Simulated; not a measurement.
A starting guess for BeS:

```
CELL_PARAMETERS angstrom
      2.66211     0.00000     0.00000
      0.00000     2.66211     0.00000
      0.00000     0.00000     2.66211
ATOMIC_POSITIONS crystal
  Be 0.00000 0.00000 0.00000
  S  0.50000 0.50000 0.50000
```

Problem. What pressure does PBE in a plane-wave PAW code find here?

Solution. 37.8 GPa.

Problem. Cell and atoms are relaxed under the start's symmetry. What changes?

Solution. The volume grows by 32.4 % and the energy changes by -300 meV/atom; space group Pm-3m. Structure at the end of this first relaxation, on a coarse k-mesh:
```
CELL_PARAMETERS angstrom
      2.92337     0.00000     0.00000
      0.00000     2.92337     0.00000
      0.00000     0.00000     2.92337
ATOMIC_POSITIONS crystal
  Be 0.00000 0.00000 0.00000
  S  0.50000 0.50000 0.50000
```

The cell is a constructed one: a structure type filled with these elements; neither database checked (COD, Materials Project) lists it. COD files the formula under space group No. 216, so this cell is another polymorph or a model. Its standing as an ambient phase is unchecked. The cell was relaxed with PBE under the symmetry of its start; its stability against distortions is not shown here.

Potentials: the later of the program's two PAW sets.
